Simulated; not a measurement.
ZnGeO3:
```yaml
crystal:
  lattice:
    - [2.48321, 1.43368, 4.61683]
    - [-2.48321, 1.43368, 4.61683]
    - [0.00000, -2.86736, 4.61683]
  atoms:
    - { symbol: Zn, position: [0.36751, 0.36751, 0.36751] }
    - { symbol: Zn, position: [0.63249, 0.63249, 0.63249] }
    - { symbol: Ge, position: [0.15637, 0.15637, 0.15637] }
    - { symbol: Ge, position: [0.84363, 0.84363, 0.84363] }
    - { symbol: O, position: [0.78531, 0.04717, 0.43870] }
    - { symbol: O, position: [0.21469, 0.95283, 0.56130] }
    - { symbol: O, position: [0.04717, 0.43870, 0.78531] }
    - { symbol: O, position: [0.95283, 0.56130, 0.21469] }
    - { symbol: O, position: [0.43870, 0.78531, 0.04717] }
    - { symbol: O, position: [0.56130, 0.21469, 0.95283] }
```

Relaxed with r²SCAN. Special points in fractions of this cell's reciprocal vectors: Γ (0.000, 0.000, 0.000); T (0.500, 0.500, 0.500); H2 (0.769, 0.231, 0.500); H0 (0.500, -0.231, 0.231); L (0.500, 0.000, 0.000); S0 (0.365, -0.365, 0.000); S2 (0.635, 0.000, 0.365); F (0.500, 0.000, 0.500).

Question: List the band energies nearest the valence-band maximum at these points for DFT-r²SCAN with PAW potentials.

Answer: In eV from the valence-band maximum; about four levels below and three above (degenerate sets whole), none deeper than 8.9 eV; points with the same levels are listed once.

| k | below | above |
|---|---|---|
| Γ | -0.34 -0.34 -0.17 -0.17 | 3.19 6.95 7.70 |
| T | -0.51 -0.51 -0.25 -0.25 | 5.82 6.30 7.56 |
| H2 | -0.80 -0.62 -0.26 -0.13 | 6.73 7.08 7.55 |
| L | -0.78 -0.71 -0.32 -0.11 | 6.62 6.68 7.21 |
| S0 | -0.81 -0.44 -0.26 -0.10 | 6.66 7.14 7.27 |
| F | -0.89 -0.37 -0.25 -0.12 | 6.81 6.93 7.95 |

Space group R-3. The first step of the workflow began from a Materials Project structure, measured or hypothetical; the Crystallography Open Database copy checked does not list it. Its standing as an ambient phase is unchecked. The r²SCAN relaxation kept the symmetry of its start; its stability against distortions is not shown here. Scalar-relativistic: spin–orbit coupling is off unless named, which matters more the heavier the elements.

Potentials: the later of the program's two PAW sets.
